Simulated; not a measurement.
Given:

LiH:
```cif
data_HLi
_chemical_formula_sum 'Li1 H1'
_space_group_name_H-M_alt 'P 1'
_space_group_IT_number 1
_cell_length_a 2.81821
_cell_length_b 2.81821
_cell_length_c 2.81821
_cell_angle_alpha 60.000
_cell_angle_beta 60.000
_cell_angle_gamma 60.000
loop_
_space_group_symop_operation_xyz
  'x, y, z'
loop_
_atom_site_label
_atom_site_type_symbol
_atom_site_fract_x
_atom_site_fract_y
_atom_site_fract_z
_atom_site_occupancy
Li1 Li 0.00000 0.00000 0.00000 1
H1 H 0.50000 0.50000 0.50000 1
```

This is the HSE06-relaxed structure.

### Question
All from HSE06 (plane waves, PAW), unless another level is named. Estimate the band gap.

### Answer
3.96 eV (direct).

### Question
Predict the valence-band maximum.

### Answer
at X.

Space group Fm-3m (rock salt). The HSE06 relaxation kept the symmetry of its start. The hybrid was solved on a coarse mesh, the path and, where they were found, the r²SCAN edge points; its band edges are the extreme levels among these.

Potentials: the later of the program's two PAW sets.
